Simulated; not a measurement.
## Computed properties of As₂Pt

As$_{2}$Pt:
```xyz
12
Lattice="6.0074 0.0000 0.0000 0.0000 6.0074 0.0000 0.0000 0.0000 6.0074" Properties=species:S:1:pos:R:3 pbc="T T T"
As     2.3067     2.3067     2.3067
As     3.7008     3.7008     3.7008
As     0.6971     3.7008     5.3104
As     5.3104     2.3067     0.6971
As     5.3104     0.6971     3.7008
As     0.6971     5.3104     2.3067
As     3.7008     5.3104     0.6971
As     2.3067     0.6971     5.3104
Pt     0.0000     0.0000     0.0000
Pt     3.0037     0.0000     3.0037
Pt     3.0037     3.0037     0.0000
Pt     0.0000     3.0037     3.0037
```

Space group Pa-3 (No. 205); conventional cell a = 6.0074 Å, b = 6.0074 Å, c = 6.0074 Å, α = 90.00°, β = 90.00°, γ = 90.00°.

Method: plane-wave PAW r²SCAN. Structure relaxed to zero pressure with the same functional. Other levels are named where they apply.

### Cell and energy

```yaml
volume_per_atom: 18.07 Å³
density: 10.57 g/cm³
```

### Electronic structure

```yaml
band_gap: 0.36 eV (indirect)
valence_band_maximum: off the standard path, at k = (0.000, 0.359, 0.378) in fractions of the reciprocal vectors
conduction_band_minimum: at R
smallest_direct_gap_on_the_standard_path: 1.12 eV
```

Symmetry was held in the r²SCAN relaxation. The run is not spin-polarised. Spin–orbit coupling is left out wherever it is not named.

Potentials: the earlier of the program's two PAW sets. The files were generated under PBE; for other functionals the program regenerates the frozen cores, and for LDA and PBEsol the local potential too.
